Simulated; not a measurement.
GaN:
```xyz
2
Lattice="0.0000 2.1046 2.1046 2.1046 0.0000 2.1046 2.1046 2.1046 0.0000" Properties=species:S:1:pos:R:3 pbc="T T T"
N      0.0000     0.0000     0.0000
Ga     2.1046     2.1046     2.1046
```

Relaxed with the unnamed program at the HSE06 level (PAW). Indices refer to the conventional cell of Fm-3m, a = b = c = 4.2091 Å, α = β = γ = 90.00°.

Simulate the powder diffraction pattern (Cu Kα1, λ = 1.54056 Å; lines above 1 %) up to 2θ = 90°.

Simulated powder pattern, Cu Kα1, λ = 1.54056 Å (kinematic, ideal powder, no thermal factors, no anomalous dispersion; the 30 strongest lines at most, above 1 %, up to 2θ = 90°):

| 2θ (°) | d (Å) | I/Imax (%) | hkl |
|---|---|---|---|
| 36.96 | 2.430 | 100 | (111) |
| 42.94 | 2.105 | 100 | (200) |
| 62.34 | 1.488 | 61 | (220) |
| 74.74 | 1.269 | 40 | (311) |
| 78.68 | 1.215 | 19 | (222) |

This is a known high-pressure phase of the composition, computed here at zero pressure and temperature. The HSE06 relaxation kept the symmetry of its start; its stability against distortions is not shown here.

Potentials: the later of the program's two PAW sets.
